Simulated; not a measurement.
YBrO:
Space group P4/nmm, origin choice 1 (No. 129); a = b = 3.8333 Å, c = 8.3628 Å, α = β = γ = 90.00°

| atom | site | symmetry | x | y | z |
|---|---|---|---|---|---|
| Y | 2c | 4mm | 0.0000 | 0.5000 | 0.1346 |
| Br | 2c | 4mm | 0.5000 | 0.0000 | 0.3308 |
| O | 2a | -4m2 | 0.0000 | 0.0000 | 0.0000 |

This is the r²SCAN+D4-relaxed structure.

Question: All from r²SCAN+D4 in a plane-wave PAW code, unless another level is named. Give the Bader charges.

Answer: Y +2.19, Br -0.78, O -1.41 e.

The workflow started from a Materials Project entry (that database holds measured and hypothetical structures alike); the Crystallography Open Database copy checked does not list it. Its standing as an ambient phase is unchecked. The cell was relaxed with r²SCAN+D4 under the symmetry of its start; its stability against distortions is not shown here. No spin polarisation was allowed.

Potentials: the later of the program's two PAW sets.
